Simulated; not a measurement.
YN:
```xyz
2
Lattice="0.0000 2.4530 2.4530 2.4530 0.0000 2.4530 2.4530 2.4530 0.0000" Properties=species:S:1:pos:R:3 pbc="T T T"
Y      0.0000     0.0000     0.0000
N      2.4530     2.4530     2.4530
```

Relaxed with PBE. Special points in fractions of this cell's reciprocal vectors: Γ (0.000, 0.000, 0.000); X (0.500, 0.000, 0.500); U (0.625, 0.250, 0.625); K (0.375, 0.375, 0.750); L (0.500, 0.500, 0.500); W (0.500, 0.250, 0.750).

Problem. List the band energies nearest the valence-band maximum at these points for PBE with spin–orbit coupling (plane waves, PAW).

Solution. In eV from the valence-band maximum; about four levels below and three above (degenerate sets whole), none deeper than 8.9 eV; points with the same levels are listed once.

```tsv
k	below	above
Γ	0.00 0.00 0.00 0.00	3.09 3.09 3.09 3.09
X	-0.46 -0.46 -0.37 -0.37	0.19 0.19 6.77 6.77
U	-1.62 -1.62 -1.31 -1.31	2.43 2.43 6.19 6.19
L	-2.24 -2.24 -2.24 -2.24	5.62 5.62 6.28 6.28
W	-1.63 -1.63 -1.50 -1.50	3.95 3.95 3.97 3.97
```

Space group Fm-3m (rock salt). Symmetry was held in the PBE relaxation. No spin polarisation was allowed.

Potentials: the later of the program's two PAW sets.
